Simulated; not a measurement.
**Bi2S3 — electric field gradients**

The cell is a COD entry (perhaps calculated rather than measured), its atoms then relaxed with PBE in this cell.

```cif
data_Bi2S3
_symmetry_space_group_name_H-M 'Pnma'
_symmetry_Int_Tables_number 62
_cell_length_a 11.3050
_cell_length_b 3.9810
_cell_length_c 11.1470
_cell_angle_alpha 90.000
_cell_angle_beta 90.000
_cell_angle_gamma 90.000
loop_
_atom_site_label
_atom_site_type_symbol
_atom_site_symmetry_multiplicity
_atom_site_Wyckoff_symbol
_atom_site_fract_x
_atom_site_fract_y
_atom_site_fract_z
Bi1 Bi 4 c 0.5124 0.2500 0.1753
Bi5 Bi 4 c 0.6626 0.7500 0.4684
S9 S 4 c 0.6225 0.7500 0.0560
S13 S 4 c 0.7163 0.2500 0.3071
S17 S 4 c 0.4504 0.7500 0.3706
```

One atom of each set is listed.

The numbers come from a DFT calculation (PBE, plane waves and PAW, scalar-relativistic, 420 eV cutoff, Γ-centred 3×7×3 k-points, Fermi–Dirac smearing 0.02 eV).

Conventions: |V_zz| ≥ |V_yy| ≥ |V_xx|, η = (V_xx − V_yy)/V_zz, C_Q = eQV_zz/h. ν_Q = 3|C_Q|/[2I(2I − 1)].

²⁰⁹Bi: I = 9/2, Q = -516.0 mb; 33S: I = 3/2, Q = -69.40 mb. Q values from Pyykkö, Mol. Phys. 116, 1328 (2018).

Question: What field gradients does the calculation give at each kind of site?

Answer: 

| site | atoms | first shell | C_Q (MHz) | η | ν_Q (MHz) |
| --- | --- | --- | --- | --- | --- |
| Bi1 | 4 | 7 S at 2.70–3.35 Å | 88.2 | 1.00 | 3.67 |
| Bi5 | 4 | 7 S at 2.63–3.29 Å | 230 | 0.09 | 9.58 |
| S9 | 4 | 5 Bi at 2.70–3.29 Å | 14.5 | 0.13 | 7.27 |
| S13 | 4 | 3 Bi at 2.73–2.75 Å | 4.24 | 0.30 | 2.12 |
| S17 | 4 | 5 Bi at 2.63–3.03 Å | -6.64 | 1.00 | 3.32 |

At S13 V_zz stands upright on the plane through its three neighbours (within 2°).

Spin–orbit coupling is left out, which by the program's warning shifts gradients at and beside heavy atoms such as Bi by some per cent, and by up to a factor of two. Where η is near 1 the sign of V_zz means little.

The relaxation (5 steps) took 2.8 min of wall time (5.5 min of CPU time) and 1.4 GiB at its peak, on 2 threads of Arm Neoverse V2 (aarch64; 8 cores open to the job, memory cap 5.0 GiB, no GPU), a shared host with a load of 0.5 a core.
